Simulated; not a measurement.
**LaNi₂ single point**

The input, for the program (plane waves, PAW):

```yaml
crystal:
  lattice:
    - [0.0, 3.742813, 3.742813]
    - [3.742813, 0.0, 3.742813]
    - [3.742813, 3.742813, 0.0]
  atoms:
    - { symbol: La, position: [0.0, 0.0, 0.0] }
    - { symbol: La, position: [0.25, 0.25, 0.25] }
    - { symbol: Ni, position: [0.625, 0.625, 0.625] }
    - { symbol: Ni, position: [0.125, 0.625, 0.625] }
    - { symbol: Ni, position: [0.625, 0.625, 0.125] }
    - { symbol: Ni, position: [0.625, 0.125, 0.625] }
  symmetry: { tolerance: 0.0003 }
kpoints:
  mp_grid: { grid: [8, 8, 8], shift: [0, 0, 0] }
  band_path:
    path:
      - [0.0, 0.0, 0.0]
      - [0.5, 0.0, 0.5]
      - [0.625, 0.25, 0.625]
      - [0.375, 0.375, 0.75]
      - [0.0, 0.0, 0.0]
      - [0.5, 0.5, 0.5]
      - [0.5, 0.25, 0.75]
      - [0.5, 0.0, 0.5]
    npoints: 8
magnetization:
  spin_polarized: false
scf:
  occupations: { method: fermi_dirac, width: 0.0557 }
  lower_state_search: "off"
  max_iter: 200
hamiltonian:
  pseudopotentials: { kind: paw }
  xc: r2scan
basis:
  ecutwfc: 500
  fft_grid_basis: typed
output:
  forces: true
  stress: true
  eigenvalues: true
  bader: true
  populations: true
  elf: true
  write_potential: true
  volumetric_format: npy
  dos:
    e_range: [-12, 8]
    de: 0.05
    projected: { site_lists: { La: [La], Ni: [Ni] } }
checkpoint:
  read: saved_state
```

The run starts from an earlier solution of this cell. 

Excerpt of what it printed:

```
La: projections on atomic orbitals take those of the free atom [Kr 4d10] 4f0 5s2 5p6 5d1 6s2, of charge +0.00 (hamiltonian.pseudopotentials.projection_atoms); the dataset's partial waves leave at most 1.9e-5 of an orbital's norm unspanned inside its sphere
Pseudopotentials: kind: paw
Pseudopotential: La, paw, valence charge 11, recommended cutoff 500 eV (meta_gga), La.paw
Pseudopotential: Ni, paw, valence charge 18, recommended cutoff 500 eV (meta_gga), Ni.paw
Functional definition: r2SCAN
  exchange = r2scan_x(k0 = k0, k1 = k1, a1 = a1)
  correlation = r2scan_c
Crystal: 6 atoms, lattice volume = 104.864 Å³
Basis set: ecut = 500 eV, 2685 PW (Γ), exchange–correlation on 160×160×160 points (64 copies of the dense FFT grid, shifted against one another)
Bands: 57, of which v1, the nominal top of the filled ones, is band 47 counted from 1 (46 counted from 0)
Symmetry: 48 space group operations
Space group: Fd-3m (ITA 227), of the structure as read, at distance tolerance 1.4e-3 Å
k-points: 29 of 512
Initial density: read from a saved state, or passed on in memory by an earlier SCF of this step, an earlier step, the calling program or the single point that the run made first
Functional: x = r2scan, c = r2scan; τ floored in thin density (d = 2e-4 eV/Å³)
Free energy (F): -35911.8821 eV
Harris-Foulkes:  -35911.8821 eV  (|F-HF|=2.51e-8)
Internal energy: -35911.8474 eV  (E = F + TS)
E sigma→0 (E₀):  -35911.8647 eV
Entropy (-TS):   -0.0347 eV (-5.788 meV/atom)
Fermi energy:    15.4042 eV
--- Stress (GPa, compression-positive) ---
       -6.6530       0.0000       0.0000
        0.0000      -6.6530       0.0000
        0.0000       0.0000      -6.6530
  P = ⅓ Tr σ = -6.6530 GPa (-66.530 kbar)
```

Absolute energies hang on the potentials; compare differences alone.

Origin: a known structure type with other elements, at an estimated volume, so it need not be a known compound. Caveats: no spin polarisation, so a magnetic state may lie lower; f levels without a U or exact exchange are poorly placed.

Timing: the run behind this (6 atoms in its input) needed 41 s of wall time on one thread (processor not recorded). The program was a development build.
